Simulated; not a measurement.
A starting guess for Nb:

```yaml
crystal:
  lattice:
    - [4.66963, 0.00000, 0.00000]
    - [-2.33482, 4.04402, 0.00000]
    - [0.00000, 0.00000, 2.85955]
  atoms:
    - { symbol: Nb, position: [0.00000, 0.00000, 0.00000] }
    - { symbol: Nb, position: [0.66667, 0.33333, 0.50000] }
    - { symbol: Nb, position: [0.33333, 0.66667, 0.50000] }
```

Task: What pressure does plane-wave PAW r²SCAN find here?

Result: 3.7 GPa.

Task: Cell and atoms are relaxed under the start's symmetry. What changes?

Result: The volume grows by 2.0 % and the energy changes by -118 meV/atom; space group P6/mmm. Structure at the end of this first relaxation, on a coarse k-mesh:
```yaml
crystal:
  lattice:
    - [4.87796, 0.00000, 0.00000]
    - [-2.43898, 4.22444, 0.00000]
    - [0.00000, 0.00000, 2.67318]
  atoms:
    - { symbol: Nb, position: [0.00000, 0.00000, 0.00000] }
    - { symbol: Nb, position: [0.66667, 0.33333, 0.50000] }
    - { symbol: Nb, position: [0.33333, 0.66667, 0.50000] }
```

The start of the workflow was typed in or built on a structure type; neither database checked (COD, Materials Project) lists it. It is not the phase usual at ambient conditions (space group No. 229). The r²SCAN relaxation kept the symmetry of its start; its stability against distortions is not shown here. No spin polarisation was allowed.

Potentials: the earlier of the program's two PAW sets. The files were generated under PBE; for other functionals the program regenerates the frozen cores, and for LDA and PBEsol the local potential too.
